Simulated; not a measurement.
Input:

Input:
```yaml
crystal:
  lattice:
    - [6.7650876842, 0.0, 0.0]
    - [0.0, 5.8499437974, 0.0]
    - [0.0, 0.0, 5.2811877893]
  atoms:
    - { symbol: Mg, position: [0.2522649465, 0.1693358766, 0.8573653291] }
    - { symbol: Mg, position: [0.2477350535, 0.8306641234, 0.3573653291] }
    - { symbol: Mg, position: [0.7477350535, 0.1693358766, 0.8573653291] }
    - { symbol: Mg, position: [0.7522649465, 0.8306641234, 0.3573653291] }
    - { symbol: Mg, position: [0.0, 0.6604609612, 0.8582340194] }
    - { symbol: Mg, position: [0.5, 0.3395390388, 0.3582340194] }
    - { symbol: Mo, position: [0.0, 0.3290300277, 0.3492863965] }
    - { symbol: Mo, position: [0.5, 0.6709699723, 0.8492863965] }
    - { symbol: N, position: [0.0, 0.6343685305, 0.4559235815] }
    - { symbol: N, position: [0.5, 0.3656314695, 0.9559235815] }
    - { symbol: N, position: [0.0, 0.326302355, 0.9983191148] }
    - { symbol: N, position: [0.5, 0.673697645, 0.4983191148] }
    - { symbol: N, position: [0.7696903828, 0.1774737038, 0.4565631149] }
    - { symbol: N, position: [0.7303096172, 0.8225262962, 0.9565631149] }
    - { symbol: N, position: [0.2303096172, 0.1774737038, 0.4565631149] }
    - { symbol: N, position: [0.2696903828, 0.8225262962, 0.9565631149] }
kpoints:
  mp_grid: { grid: [4, 5, 5] }
basis: { xc_grid: 2 }
hamiltonian:
  xc: pbe
  pseudopotentials: { kind: paw }
scf:
  occupations: { method: gaussian, width: 0.01 }
relax:
  f_tol: 0.01
  max_steps: 60
  cell: { stress_tol: 0.015 }
output: { eigenvalues: true }
```

Output (shortened):

```
Pseudopotential: Mg, paw, valence charge 10
Pseudopotential: Mo, paw, valence charge 14
Pseudopotential: N, paw, valence charge 5
Functional definition: PBE
Crystal: 16 atoms, lattice volume = 209.005 Å³
Basis set: ecut = 420 eV, 4081 PW (Γ), exchange–correlation on 96×80×72 points (8 copies of the dense FFT grid, shifted against one another)
Bands: 80, of which v1, the nominal top of the filled ones, is band 64 counted from 1 (63 counted from 0)
Symmetry: 4 space group operations
Space group: Pmn21 (ITA 31), of the structure as read, at distance tolerance 5.9e-5 Å
k-points: 27 of 100 (time reversal used)
SCF iter   1: F=—  HF=-24539.928981 eV  |F-HF|=—  |Δ(HF+E_count)|=         —  Δρ=2.17e-3  dr2=7.70e-3  ethr=1.77e-3  ⟨swp⟩=6.1  Hψ=8596  notcnv=0  defer=50
preconditioner: auto → Resta (q_TF=auto, 2.514 Å⁻¹)
SCF iter   2: F=—  HF=-24539.928073 eV  |F-HF|=—  |Δ(HF+E_count)|=   9.08e-4  Δρ=1.17e-3  dr2=2.39e-3  ethr=6.01e-6  ⟨swp⟩=2.3  Hψ=3379  notcnv=0  defer=303
SCF iter   3: F=—  HF=-24539.928062 eV  |F-HF|=—  |Δ(HF+E_count)|=   1.09e-5  Δρ=2.12e-4  dr2=1.23e-4  ethr=1.87e-6  ⟨swp⟩=2.0  Hψ=2665  notcnv=0  defer=303
SCF iter   4: F=—  HF=-24539.928080 eV  |F-HF|=—  |Δ(HF+E_count)|=   1.73e-5  Δρ=5.73e-5  dr2=1.04e-5  ethr=9.64e-8  ⟨swp⟩=2.2  Hψ=2669  notcnv=0  defer=303
SCF iter   5: F=—  HF=-24539.927690 eV  |F-HF|=—  |Δ(HF+E_count)|=   3.90e-4  Δρ=1.64e-5  dr2=5.92e-7  ethr=8.14e-9  ⟨swp⟩=2.0  Hψ=3582  notcnv=0  defer=303
SCF iter   6: F=-24539.927690 eV  HF=-24539.927690 eV  |F-HF|=1.30e-8  |Δ(HF+E_count)|=   3.19e-7  Δρ=4.41e-6  dr2=4.93e-8  ethr=7.81e-11  ⟨swp⟩=10.1  Hψ=9458  notcnv=0
SCF 1 converged in 6 iterations: F = -24539.927690 eV  dr2 = 4.93e-8
relax step   1: F+E_penalty+E_count = -24539.92768988 eV  Δ(F+E_penalty+E_count) = +0.000e0 eV  max|allowed force component| = 5.463e-4 eV/Å  Δτ_max = 0.0000 Å  P = +0.002 GPa  Ω = 209.005 Å³  (6 SCF iters, dr2 threshold 1.00e-7 eV, accepted)
Crystal: 16 atoms, lattice volume = 209.005 Å³
iter 1 solved again at ethr=3.23e-8 eV; its pass at ethr=3.10e-3 eV (dr2=4.14e-5 eV) is discarded
SCF iter   1: F=—  HF=-24539.928081 eV  |F-HF|=—  |Δ(HF+E_count)|=         —  Δρ=7.56e-6  dr2=7.48e-8  ethr=3.23e-8  ⟨swp⟩=4.1  Hψ=14748  notcnv=0
preconditioner: auto → Resta (q_TF=auto, 2.514 Å⁻¹)
SCF iter   2: F=—  HF=-24539.927690 eV  |F-HF|=—  |Δ(HF+E_count)|=   3.91e-4  Δρ=4.02e-6  dr2=2.87e-8  ethr=5.84e-11  ⟨swp⟩=3.0  Hψ=5315  notcnv=0
SCF iter   3: F=—  HF=-24539.927690 eV  |F-HF|=—  |Δ(HF+E_count)|=   1.63e-8  Δρ=2.54e-6  dr2=1.42e-8  ethr=2.24e-11  ⟨swp⟩=1.0  Hψ=2160  notcnv=0
SCF iter   4: F=—  HF=-24539.927690 eV  |F-HF|=—  |Δ(HF+E_count)|=   1.06e-8  Δρ=1.01e-6  dr2=7.29e-10  ethr=1.11e-11  ⟨swp⟩=2.0  Hψ=3672  notcnv=0
SCF iter   5: F=—  HF=-24539.927690 eV  |F-HF|=—  |Δ(HF+E_count)|=   1.14e-9  Δρ=4.20e-7  dr2=1.30e-10  ethr=1.00e-12  ⟨swp⟩=2.2  Hψ=3274  notcnv=0
SCF iter   6: F=—  HF=-24539.927690 eV  |F-HF|=—  |Δ(HF+E_count)|=  2.15e-10  Δρ=1.47e-7  dr2=1.98e-11  ethr=1.00e-12  ⟨swp⟩=1.0  Hψ=2160  notcnv=0
SCF iter   7: F=-24539.927690 eV  HF=-24539.927690 eV  |F-HF|=7.28e-12  |Δ(HF+E_count)|=  2.91e-11  Δρ=6.36e-8  dr2=3.47e-12  ethr=1.00e-12  ⟨swp⟩=5.0  Hψ=8340  notcnv=0
SCF 2 converged in 7 iterations: F = -24539.927690 eV  dr2 = 3.47e-12
relax step   2: F+E_penalty+E_count = -24539.92768990 eV  Δ(F+E_penalty+E_count) = -1.341e-8 eV  max|allowed force component| = 5.151e-4 eV/Å  Δτ_max = 0.0000 Å  P = +0.002 GPa  Ω = 209.005 Å³  stress off target by 3.99e-3 GPa  SCF on the basis re-selected at …
basis re-selected at this cell: Δ(F+E_penalty+E_count) = -1.341e-8 eV, ΔP = +0.000 GPa vs the last step
the relaxation is at rest under the 4 symmetry operations that the run kept from its start: a minimum is not shown …
SCF converged after 7 iterations
Free energy (F): -24539.927690 eV
Harris-Foulkes:  -24539.927690 eV  (|F-HF|=7.28e-12)
Internal energy: -24539.927690 eV  (E = F + TS)
E sigma→0 (E₀):  -24539.927690 eV
Fermi energy:    8.786822 eV
--- Per-component energies (eV) ---
  E_band       = -2339.183860
  E_kinetic    = 2381.627456
  E_local      = -13396.502058  (includes V_loc(G=0)·N_el)
  E_nonlocal   = 1217.824964
  E_hartree    = 4676.956010
  E_xc         = -1024.790837
  E_vxc        = -1297.053887  (∫ρ·V_xc dr)
  E_paw        = -9169.282081  (= ΣΔE_a)
  E_vpaw       = -598.993248  (= ΣTr[D̂ρ^β])
  E_aug_tail   = 0.000872  (compensation charges beyond the density's cutoff)
  E_ewald      = -9225.762016
  E_smearing   =  0.000000  (= −TS)
  E_closure    =  0.000000  (closes the sum)
  Σ components = -24539.927690   (vs F -24539.927690, Δ=0.00e0)
  [band-id]    e_kinetic+e_local+e_nonlocal+2·e_hartree+e_vxc+e_vpaw+e_augmentation_tail = -2339.183883   (vs E_band -2339.183860, Δ=-2.21e-5)
--- Forces (eV/Å), atoms counted from 1 ---
  atom   1  Mg     0.00032252     0.00025818    -0.00003166
  atom   2  Mg    -0.00032252    -0.00025818    -0.00003166
  atom   3  Mg    -0.00032252     0.00025818    -0.00003166
  atom   4  Mg     0.00032252    -0.00025818    -0.00003166
  atom   5  Mg     0.00000000    -0.00003490    -0.00025003
  atom   6  Mg     0.00000000     0.00003490    -0.00025003
  atom   7  Mo     0.00000000    -0.00049063     0.00029051
  atom   8  Mo     0.00000000     0.00049063     0.00029051
  atom   9  N      0.00000000    -0.00034049     0.00004297
  atom  10  N      0.00000000     0.00034049     0.00004297
  atom  11  N      0.00000000    -0.00046305    -0.00051440
  atom  12  N      0.00000000     0.00046305    -0.00051440
  atom  13  N      0.00011694     0.00021226     0.00024980
  atom  14  N     -0.00011694    -0.00021226     0.00024980
  atom  15  N     -0.00011694     0.00021226     0.00024980
  atom  16  N      0.00011694    -0.00021226     0.00024980
  max |Σ_I F_I| component: 1.07e-5 eV/Å
--- Stress (GPa, compression-positive) ---
        0.001414       0.000000       0.000000
        0.000000       0.003987       0.000000
        0.000000       0.000000       0.001600
  P = ⅓ Tr σ = 0.0023 GPa (0.023 kbar)
--- Band table (eV; the first three rows and the last of 27) ---
  k-point 0: bands = ["-66.0281", "-66.0281", "-65.8901", "-65.8896", "-65.8894", "-65.8890", "-53.2755", "-53.2755", "-32.7996", "-32.7995", "-32.7918", "-32.7917", "-32.7693", "-32.7693", "-32.6607", "-32.6597", "-32.6597", "-32.6587", "-32.6519", …
  k-point 1: bands = ["-66.0281", "-66.0281", "-65.8900", "-65.8896", "-65.8895", "-65.8890", "-53.2755", "-53.2755", "-32.7996", "-32.7995", "-32.7918", "-32.7917", "-32.7694", "-32.7693", "-32.6603", "-32.6594", "-32.6591", "-32.6588", "-32.6531", …
  k-point 2: bands = ["-66.0281", "-66.0281", "-65.8899", "-65.8897", "-65.8894", "-65.8892", "-53.2755", "-53.2755", "-32.7996", "-32.7996", "-32.7918", "-32.7918", "-32.7694", "-32.7694", "-32.6596", "-32.6591", "-32.6581", "-32.6573", "-32.6556", …
  k-point 26: bands = ["-66.0281", "-66.0281", "-65.8896", "-65.8896", "-65.8894", "-65.8894", "-53.2755", "-53.2755", "-32.7995", "-32.7995", "-32.7917", "-32.7917", "-32.7695", "-32.7695", "-32.6579", "-32.6579", "-32.6555", "-32.6555", "-32.6536", …
--- Relaxed structure (1 steps of the walk, 1 accepted, 1 SCFs on fresh bases) ---
  F+E_penalty+E_count = -24539.92768990 eV   max|allowed force component| = 5.151e-4 eV/Å   (the final SCF, on the basis selected at the relaxed cell)
  cell:  # Å, volume = 209.0050 Å³
    - [6.7650876842, 0.0, 0.0]
    - [0.0, 5.8499437974, 0.0]
    - [0.0, 0.0, 5.2811877893]
  atoms:
    - { symbol: Mg, position: [0.2522649465, 0.1693358766, 0.8573653291000001] }
    - { symbol: Mg, position: [0.24773505350000002, 0.8306641234, 0.3573653291] }
    - { symbol: Mg, position: [0.7477350535000001, 0.1693358766, 0.8573653291000001] }
    - { symbol: Mg, position: [0.7522649465000001, 0.8306641234, 0.3573653291] }
    - { symbol: Mg, position: [0.0, 0.6604609612, 0.8582340194000001] }
    - { symbol: Mg, position: [0.5, 0.3395390388, 0.35823401940000005] }
    - { symbol: Mo, position: [0.0, 0.3290300277, 0.34928639650000004] }
    - { symbol: Mo, position: [0.5, 0.6709699723, 0.8492863965000002] }
    - { symbol: N, position: [0.0, 0.6343685305, 0.4559235815] }
    - { symbol: N, position: [0.5, 0.3656314694999999, 0.9559235815000001] }
    - { symbol: N, position: [0.0, 0.326302355, 0.9983191148000002] }
    - { symbol: N, position: [0.5, 0.673697645, 0.4983191148000001] }
    - { symbol: N, position: [0.7696903828, 0.1774737038, 0.45656311490000007] }
    - { symbol: N, position: [0.7303096172000001, 0.8225262962, 0.9565631149000001] }
    - { symbol: N, position: [0.23030961720000004, 0.1774737038, 0.45656311490000007] }
    - { symbol: N, position: [0.2696903828000001, 0.8225262962, 0.9565631149000001] }
```

Cost: very roughly 50 core-seconds on shared cores.

Space group Pmn2_1. The first step of the workflow began from a Materials Project structure, measured or hypothetical; the Crystallography Open Database copy checked does not list it. Its standing as an ambient phase is unchecked. The cell was relaxed with PBE under the symmetry of its start; whether a distortion lowers the energy is not shown. No spin polarisation was allowed. Spin–orbit coupling is left out wherever it is not named.

Potentials: the later of the program's two PAW sets.

The program is a plane-wave DFT code.
